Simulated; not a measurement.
The relaxed structure here is a generated cell of HgSe: the first start was made by a random draw of sites in a space group, and the end was not matched to a known phase here, so it may be hypothetical. Known forms of HgSe include space group No. 216.

The end point of a relaxation of HgSe. Space group P4₂/mmc (No. 131). The numbers are results of PBEsol (plane waves to 420 eV, PAW, scalar-relativistic), not measurements.

```xyz
4
Lattice="3.9370 0.0000 0.0000 0.0000 3.9370 0.0000 0.0000 0.0000 7.3240" Properties=species:S:1:pos:R:3 pbc="T T T"
Hg     0.0000     0.0000     1.8310
Hg     0.0000     0.0000     5.4930
Se     1.9685     0.0000     0.0000
Se     0.0000     1.9685     3.6620
```

```json
{
  "volume_per_atom": "28.38 Å³",
  "band_gap": "no gap (metallic)",
  "Density of states at the Fermi level": "about 0.47 states/eV/atom (0.05 eV Fermi–Dirac broadening, 12×12×7 k-mesh)",
  "shortest_distances": "Hg–Se 2.69 Å",
  "k-mesh": "12×12×7"
}
```

Band energies at high-symmetry points (eV from the Fermi level; labels of this space group; no spin-orbit coupling), from −5 eV up to 5.0 eV:

```
point                                                           energies
-----  -----------------------------------------------------------------
Γ                            -1.77 -1.40 -1.40 -1.07 0.32 0.32 3.12 4.72
X                            -4.23 -2.46 -2.30 -0.61 0.06 1.33 1.78 4.34
M                    -4.95 -3.57 -2.04 -2.04 -1.85 -1.60 -1.57 2.62 2.62
Z                          -4.18 -4.18 -0.73 -0.73 -0.49 -0.49 1.47 1.47
R                                -3.60 -1.98 -1.79 -0.86 -0.50 0.06 2.73
A      -4.66 -4.66 -2.30 -2.30 -1.58 -1.58 1.38 1.38 4.36 4.36 4.60 4.60
```

No spin polarisation in the result.

The run could not lower the symmetry of its start; a shaken copy of this end point relaxes with PBEsol to F-43m (No. 216), 0.29 eV/atom lower.
